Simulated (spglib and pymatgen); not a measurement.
## PrN: one structure

```cif
data_N4Pr4
_chemical_formula_sum 'Pr4 N4'
_space_group_name_H-M_alt 'Fm-3m'
_space_group_IT_number 225
_space_group_name_Hall '-F 4 2 3'
_cell_length_a 5.21325
_cell_length_b 5.21325
_cell_length_c 5.21325
_cell_angle_alpha 90.000
_cell_angle_beta 90.000
_cell_angle_gamma 90.000
loop_
_atom_site_label
_atom_site_type_symbol
_atom_site_symmetry_multiplicity
_atom_site_Wyckoff_symbol
_atom_site_fract_x
_atom_site_fract_y
_atom_site_fract_z
_atom_site_occupancy
Pr1 Pr 4 b 0.50000 0.50000 0.50000 1
N1 N 4 a 0.00000 0.00000 0.00000 1
```

**Question.** Treat the ions as point charges Pr +3, N -3: what are the Madelung potentials and the lattice sum per formula unit?

**Answer.** Ewald energy -86.89 eV per PrN (-8383 kJ/mol). Potentials: Pr (4b) -28.96 V, N (4a) 28.96 V (zero of potential: the cell average). This is the point-charge term alone, without repulsion, polarisation or covalency.

Coordinates from mp-343 of the Materials Project (computed, not measured). By spglib and pymatgen, symprec 0.01 Å.
